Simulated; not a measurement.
## Pa3Ge in the antiAuCu3 structure

Computed with an electronic-structure code (plane waves, PAW, 420 eV cutoff): PBEsol, scalar-relativistic, collinear spin, 8×8×8 k-mesh, Gaussian smearing of 0.05 eV. The datasets are the program's generated set soft_2.

```
Pa Ge
1.0
     4.42009    0.00000    0.00000
     0.00000    4.42009    0.00000
     0.00000    0.00000    4.42009
Pa Ge
3 1
Direct
  0.00000 0.50000 0.50000
  0.50000 0.50000 0.00000
  0.50000 0.00000 0.50000
  0.00000 0.00000 0.00000
```

The structure was built from a prototype; whether the compound forms in it isn't claimed.

Magnetic state: non-magnetic, site spin moments none.

Cell and atoms are those of this level's equilibrium.

Path: Γ–X–M–Γ–R–X | R–M, with Γ = (0.000, 0.000, 0.000), X = (0.000, 0.500, 0.000), M = (0.500, 0.500, 0.000), R = (0.500, 0.500, 0.500) in reciprocal vectors of the calculation's cell.

Bands as a text map, energy in eV from the Fermi level (dashes), each leg drawn with the same width, + spin up, o spin down, # both:
```
  4.86 |      ###########   #    #        ##    # ###
  4.57 |  #    ######## ## ## #   ##   # ###   # # ##
  4.29 | #    #   ##   #  #      ##  ## #      #     
  4.00 |######  ##       # ###        ## ##   # ###  
  3.71 |#   ####        # #######  ####  # #######   
  3.43 | ### ######  ##  ## # #  ### #  #### ## #  ##
  3.14 |##### #######  ### ####   # #  # ##### #     
  2.86 |##  ##    #######################   #########
  2.57 |########################################  ###
  2.29 |############################ ####### ########
  2.00 |#### ###########  ###########################
  1.71 |    #########  ####     ###############      
  1.43 |     #############        ###################
  1.14 |###### #### ###############   ######   ######
  0.86 |###  ## # ####### ################# #########
  0.57 |   #   ############     ##      ####      ###
  0.29 |    # ####       #      ##      ####       # 
  0.00 |-----#-##########-#-----#-#######-###########
 -0.29 |#### ##### # ####  ##### ##   ######   ######
 -0.57 |    ######  #  ##  #    #  ### ##########    
 -0.86 |#### #    ## ## ## ####  #####  #   ##    ###
 -1.14 |  #         ## #  ### ##     ### #    ####   
 -1.43 |    #     # ###  ##     #  #  #         #####
 -1.71 |   #     ###   #  #    #  #     # #    #     
 -2.00 |   #######      #  #    #### # #####  #      
 -2.29 |#### #####  #####  #####    ##    ###########
 -2.57 |##   #   ### #   ######  # #  #   #          
 -2.86 |  #         #  # #             #         #   
        Γ      X      M      Γ      R      XR       M
```

**Question.** By these bands, is it a metal or an insulator, and if it has a gap, where are the band edges on this path?

**Answer.** A metal: bands cross the Fermi level.

With 53 valence electrons in the calculation's cell and no magnetic order, the bands, two electrons each, can't all be full or empty: band theory demands a metal. (Only strong correlation, outside this picture, could make a Mott insulator of it.)

Spin–orbit coupling, which matters for such heavy elements, is left out. The starting moments died out; a magnetic state reached from other starts isn't excluded.

The run behind this (4 atoms in its input, 2 SCF iterations) took 30 s of wall time on 4 threads (processor not recorded). The program was a development build.
